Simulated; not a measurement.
An input:

```yaml
crystal:
  lattice:
    - [-1.406802272, 1.711322748, 1.254613498]
    - [1.711322748, -1.406802272, 1.254613498]
    - [2.8691408463, 2.8691408463, -0.6968836884]
  atoms:
    - { symbol: Mn, position: [0.0416737058, 0.9583262942, 0.0], spin: 3.0 }
    - { symbol: Mn, position: [0.7083262942, 0.2916737058, 0.5], spin: -3.0 }
hamiltonian:
  xc: pbesol
  pseudopotentials:
    kind: paw
    paw:
      Mn: "pseudopotentials/Mn.paw"
basis:
  ecutwfc: 420
  fft_grid_basis: typed
kpoints:
  mp_grid: { grid: [17, 17, 9], shift: [0, 0, 0] }
magnetization:
  spin_polarized: true
scf:
  occupations: { method: fermi_dirac, width: 0.05 }
  lower_state_search: "off"
output:
  stress: true
```

Terminal output

```
Warning: the record states the generating functional pbe (its physics header spells it `PBE`), which answers neither for hamiltonian.xc's functional nor for the pbesol family's — results may be inconsistent (PPs are generated against a specific XC)
Engine: dft, x86_64-unknown-linux-gnu
Pseudopotentials: kind: paw
Pseudopotential: Mn, paw, valence charge 15, recommended cutoff 420 eV (normal) 
Functional definition: PBEsol
  exchange = pbesol_x
  correlation = pbesol_c
Crystal: 2 atoms, lattice volume = 23.110 Å³
Basis set: ecut = 420 eV, 451 PW (Γ)
Bands: 22, of which v1, the nominal top of the filled ones, is band 15 counted from 1 (14 counted from 0)
Symmetry: 2 space group operations
Space group: C2 (ITA 5), of the structure as read, at distance tolerance 2.8e-5 Å
Magnetic group: BNS 15.88 (UNI 95), of the structure as read, at distance tolerance 2.8e-5 Å
k-points: 693 of 2601 (time reversal used)
Non-local potential: Mn, projectors of the file, l = 0: 3, l = 1: 2, l = 2: 3, l = 3: 1
PAW form: soft (Blöchl's): semilocal exchange-correlation on the pseudo side does not see the compensation charge
PAW frozen core: Mn, regenerated for the run's functional, and the local potential with it (the file was generated under x = pbe(κ = 0.804, μ = 0.2195149727645171), c = pbe(β = 0.06672455060314922))
PAW one-centre angular grid: Mn, 590 points (default); XC on 64 Gauss nodes
Initial density: superposition of atomic densities (chi_scale 0.1, normalization cell)
Starting moments: Σ|m| = 6 μB on 2 of 2 sites
Starting magnetic order: antiferromagnet; an inversion exchanges its spin sublattices: spin-degenerate at every k-point
Initial wavefunctions: pseudopotential atomic-orbital guess
Functional: x = pbesol(κ = 0.804, μ = 0.12345679012345678), c = pbesol(β = 0.046)
SCF iter   1: F=—  HF=-7737.282674 eV  |F-HF|=—  |Δ(HF+E_count)|=         —  Δρ=9.52e-2 (↑9.52e-2 ↓9.52e-2)  dr2=1.66e0  dr2_m=1.39e0  M=0.000 μB ∫|m|=4.242 μB  β_m=0.30  ethr=3.10e-3  ⟨swp⟩=3.9  Hψ=108339  notcnv=0
Mixer restart at iter 1: flushing history
spin-set hold released at iteration 1 (the charge has settled, or the pull on large starting moments outlasts its swing): the magnetisation degrees of freedom join the quasi-Newton model from the next iteration; the mixer history was flushed
SCF iter   2: F=—  HF=-7737.065698 eV  |F-HF|=—  |Δ(HF+E_count)|=   2.17e-1  Δρ=6.12e-2 (↑6.12e-2 ↓6.12e-2)  dr2=3.07e-1  dr2_m=7.08e-1  M=-0.000 μB ∫|m|=4.177 μB  β_m=0.52  ethr=3.10e-3  ⟨swp⟩=2.5  Hψ=52457  notcnv=0  defer=2020
SCF iter   3: F=—  HF=-7737.205556 eV  |F-HF|=—  |Δ(HF+E_count)|=   1.40e-1  Δρ=4.73e-2 (↑4.73e-2 ↓4.71e-2)  dr2=2.30e-1  dr2_m=4.01e-1  M=0.000 μB ∫|m|=3.604 μB  β_m=0.22  ethr=1.02e-3  ⟨swp⟩=2.2  Hψ=36423  notcnv=0  defer=2020
SCF iter   4: F=—  HF=-7737.228442 eV  |F-HF|=—  |Δ(HF+E_count)|=   2.29e-2  Δρ=2.60e-2 (↑2.33e-2 ↓2.60e-2)  dr2=1.32e-2  dr2_m=1.21e-1  M=-0.005 μB ∫|m|=3.382 μB  β_m=0.42  ethr=7.67e-4  ⟨swp⟩=3.7  Hψ=68112  notcnv=0  defer=1836
SCF iter   5: F=—  HF=-7737.533132 eV  |F-HF|=—  |Δ(HF+E_count)|=   3.05e-1  Δρ=8.16e-2 (↑8.16e-2 ↓5.52e-2)  dr2=5.95e0  dr2_m=4.32e-2  M=0.063 μB ∫|m|=2.511 μB  β_m=0.67  ethr=4.40e-5  ⟨swp⟩=3.3  Hψ=67010  notcnv=0  defer=1800
SCF iter   6: F=—  HF=-7737.411669 eV  |F-HF|=—  |Δ(HF+E_count)|=   1.21e-1  Δρ=5.04e-2 (↑3.85e-2 ↓5.04e-2)  dr2=2.46e0  dr2_m=1.60e-2  M=-0.007 μB ∫|m|=2.210 μB  β_m=0.45  ethr=4.40e-5  ⟨swp⟩=3.6  Hψ=72957  notcnv=0  defer=1646
SCF iter   7: F=—  HF=-7737.340935 eV  |F-HF|=—  |Δ(HF+E_count)|=   7.07e-2  Δρ=1.64e-2 (↑1.27e-2 ↓1.64e-2)  dr2=2.51e-1  dr2_m=3.11e-3  M=0.005 μB ∫|m|=1.919 μB  β_m=0.56  ethr=4.40e-5  ⟨swp⟩=2.6  Hψ=55298  notcnv=0  defer=1495
SCF iter   8: F=—  HF=-7737.333632 eV  |F-HF|=—  |Δ(HF+E_count)|=   7.30e-3  Δρ=3.67e-3 (↑1.94e-3 ↓3.67e-3)  dr2=5.19e-3  dr2_m=9.19e-4  M=0.004 μB ∫|m|=1.928 μB  β_m=0.67  ethr=4.40e-5  ⟨swp⟩=2.2  Hψ=45836  notcnv=0  defer=1501
SCF iter   9: F=—  HF=-7737.334244 eV  |F-HF|=—  |Δ(HF+E_count)|=   6.12e-4  Δρ=1.39e-3 (↑7.80e-4 ↓1.39e-3)  dr2=1.37e-4  dr2_m=2.24e-4  M=0.001 μB ∫|m|=1.871 μB  β_m=0.68  ethr=1.73e-5  ⟨swp⟩=1.9  Hψ=33501  notcnv=0  defer=1501
SCF iter  10: F=—  HF=-7737.334510 eV  |F-HF|=—  |Δ(HF+E_count)|=   2.66e-4  Δρ=6.93e-4 (↑4.44e-4 ↓6.93e-4)  dr2=6.99e-5  dr2_m=5.66e-5  M=0.000 μB ∫|m|=1.814 μB  β_m=0.80  ethr=4.57e-7  ⟨swp⟩=2.1  Hψ=42450  notcnv=0  defer=1501
SCF iter  11: F=—  HF=-7737.334584 eV  |F-HF|=—  |Δ(HF+E_count)|=   7.31e-5  Δρ=1.29e-4 (↑9.63e-5 ↓1.29e-4)  dr2=3.90e-6  dr2_m=1.84e-6  M=-0.000 μB ∫|m|=1.761 μB  β_m=0.80  ethr=2.33e-7  ⟨swp⟩=2.2  Hψ=44956  notcnv=0  defer=1501
SCF iter  12: F=—  HF=-7737.334584 eV  |F-HF|=—  |Δ(HF+E_count)|=   7.04e-7  Δρ=7.13e-5 (↑7.13e-5 ↓4.45e-5)  dr2=2.05e-6  dr2_m=3.49e-7  M=-0.000 μB ∫|m|=1.753 μB  β_m=0.76  ethr=1.30e-8  ⟨swp⟩=2.0  Hψ=49647  notcnv=0  defer=1501
iter 13 did not close the SCF: its close was put off for a magnetic moment that had not settled (scf_convergence_deferred on its scf_iter line)
SCF iter  13: F=-7737.334584 eV  HF=-7737.334584 eV  |F-HF|=3.51e-9  |Δ(HF+E_count)|=   6.65e-8  Δρ=1.98e-5 (↑1.83e-5 ↓1.98e-5)  dr2=5.37e-8  dr2_m=6.25e-8  M=-0.000 μB ∫|m|=1.754 μB  β_m=0.78  ethr=3.33e-10  ⟨swp⟩=3.1  Hψ=111108  notcnv=0
iter 14 did not close the SCF: its close was put off for a magnetic moment that had not settled (scf_convergence_deferred on its scf_iter line)
SCF iter  14: F=-7737.334584 eV  HF=-7737.334584 eV  |F-HF|=5.54e-8  |Δ(HF+E_count)|=   9.63e-8  Δρ=1.81e-5 (↑1.81e-5 ↓4.96e-6)  dr2=6.59e-8  dr2_m=1.87e-8  M=-0.000 μB ∫|m|=1.755 μB  β_m=0.69  ethr=1.79e-10  ⟨swp⟩=2.5  Hψ=103683  notcnv=0
SCF iter  15: F=-7737.334584 eV  HF=-7737.334584 eV  |F-HF|=1.50e-9  |Δ(HF+E_count)|=   1.05e-8  Δρ=4.53e-6 (↑4.53e-6 ↓2.28e-6)  dr2=2.22e-9  dr2_m=2.06e-9  M=-0.000 μB ∫|m|=1.755 μB  ethr=1.79e-10  ⟨swp⟩=2.2  Hψ=95817  notcnv=0
SCF 1 converged in 15 iterations: F = -7737.334584 eV  dr2 = 2.22e-9
SCF converged after 15 iterations
Magnetization: -0.0000 μB (15.0000 up, 15.0000 down)
Absolute magnetization: 1.7551 μB (∫|ρ↑−ρ↓|, with the PAW one-centre terms)
Spin contamination: 0.4461 ħ² per cell (⟨S²⟩ above its minimum at these occupations)
Per-site moments (μB) at R_I (Å): [(0.840439490327528, 1.0433289618739525), (-0.8404836744919717, 1.0433289618739525)]
Free energy (F): -7737.334584 eV
Harris-Foulkes:  -7737.334584 eV  (|F-HF|=1.50e-9)
Internal energy: -7737.314810 eV  (E = F + TS)
E sigma→0 (E₀):  -7737.324697 eV
Entropy (-TS):   -0.019774 eV (-9.887 meV/atom)
Fermi energy:    18.384681 eV
--- Per-component energies (eV) ---
  E_band       = -362.949208
  E_kinetic    = 613.079934
  E_local      = -3278.325580  (includes V_loc(G=0)·N_el)
  E_nonlocal   = 476.810637
  E_hartree    = 1352.051584
  E_xc         = -228.525474
  E_vxc        = -293.905740  (∫ρ·V_xc dr)
  E_paw        = -2533.781007  (= ΣΔE_a)
  E_vpaw       = -584.709876  (= ΣTr[D̂ρ^β])
  E_aug_tail   = -0.000018  (compensation charges beyond the density's cutoff)
  E_ewald      = -4138.964186
  E_core_change = 0.339301  (= ΣΔE_core)
  E_smearing   = -0.019774  (= −TS)
  E_closure    = 0.000000  (closes the sum)
  Σ components = -7737.334584   (vs F -7737.334584, Δ=0.00e0)
--- Stress (GPa, compression-positive) ---
      -23.718895       0.555712      -0.128281
        0.555712     -23.718895      -0.128281
       -0.128281      -0.128281     -24.241691
  P = ⅓ Tr σ = -23.8932 GPa (-238.932 kbar)
```

Command:

```sh
dft run input.yaml --threads 2 --pin off --max-ram 5120MiB --backend cpu --events-out ev --progress --plain --runs-dir out
```

On 2 threads of Intel(R) Xeon(R) 6975P-C (Granite Rapids) (shared host) this took about 34 s of wall time and 64 s of CPU time.
